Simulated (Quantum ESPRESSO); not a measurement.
```yaml
crystal:
  lattice:
    - [-4.47204, 4.47204, 2.61177]
    - [4.47204, -4.47204, 2.61177]
    - [4.47204, 4.47204, -2.61177]
  atoms:
    - { symbol: Si, position: [0.17689, 0.17689, 0.35378] }
    - { symbol: Si, position: [0.82311, 0.82311, 0.64622] }
    - { symbol: Si, position: [0.17689, 0.82311, 0.00000] }
    - { symbol: Si, position: [0.82311, 0.17689, 0.00000] }
    - { symbol: O, position: [0.50000, 0.50000, 0.50000] }
    - { symbol: O, position: [0.50000, 0.00000, 0.00000] }
    - { symbol: O, position: [0.00000, 0.00000, 0.50000] }
    - { symbol: O, position: [0.00000, 0.50000, 0.00000] }
    - { symbol: O, position: [0.00000, 0.20855, 0.20855] }
    - { symbol: O, position: [0.00000, 0.79145, 0.79145] }
    - { symbol: O, position: [0.20855, 0.00000, 0.20855] }
    - { symbol: O, position: [0.79145, 0.00000, 0.79145] }
```
The cell comes from the Materials Project (a computed structure). It is SiO2 in I4/mmm; whether this form has been observed was not checked. Stability against distortions was not tested. Forces on the atoms reach 0.13 eV/Å at this level.

With PBE (a modified build of Quantum ESPRESSO; gradients by PAW reconstruction on its ground state; JTH PAW datasets, 22.5 Ha):

```json
[
 {"quantity": "Vzz O1 (a.u.)", "PBE": "1.026"},
 {"quantity": "Vzz O2 (a.u.)", "PBE": "0.985"}
]
```

Cores are frozen. Against all-electron runs on small test molecules, this scheme's |Vzz| missed by −6 % on Si, −2 to +6 % on O. Static lattice: thermal averaging is not included.

Task: What does the LDA, on its own JTH datasets and the same geometry, give?

Result: 
```
quantity         LDA  LDA − PBE
-------------  -----  ---------
Vzz O1 (a.u.)  0.997     -0.029
Vzz O2 (a.u.)  0.959     -0.026
```
